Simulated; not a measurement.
A starting guess for Zr:

```
CELL_PARAMETERS angstrom
      5.07961     0.00000     0.00000
     -2.53981     4.39907     0.00000
      0.00000     0.00000     3.08950
ATOMIC_POSITIONS crystal
  Zr 0.00000 0.00000 0.00000
  Zr 0.33333 0.66667 0.50000
  Zr 0.66667 0.33333 0.50000
```

### Question
What pressure does DFT-PBE with PAW potentials find here?

### Answer
0.5 GPa.

### Question
Cell and atoms are relaxed under the start's symmetry. What changes?

### Answer
The volume grows by 0.4 % and the energy changes by -5 meV/atom; space group P6/mmm. Structure at the end of this first relaxation, on a coarse k-mesh:
```
CELL_PARAMETERS angstrom
      5.04584     0.00000     0.00000
     -2.52292     4.36983     0.00000
      0.00000     0.00000     3.14505
ATOMIC_POSITIONS crystal
  Zr 0.00000 0.00000 0.00000
  Zr 0.33333 0.66667 0.50000
  Zr 0.66667 0.33333 0.50000
```

This is a known high-pressure phase of the composition, computed here at zero pressure and temperature. The cell was relaxed with PBE under the symmetry of its start; whether a distortion lowers the energy is not shown. The run is not spin-polarised.

Potentials: the earlier of the program's two PAW sets.
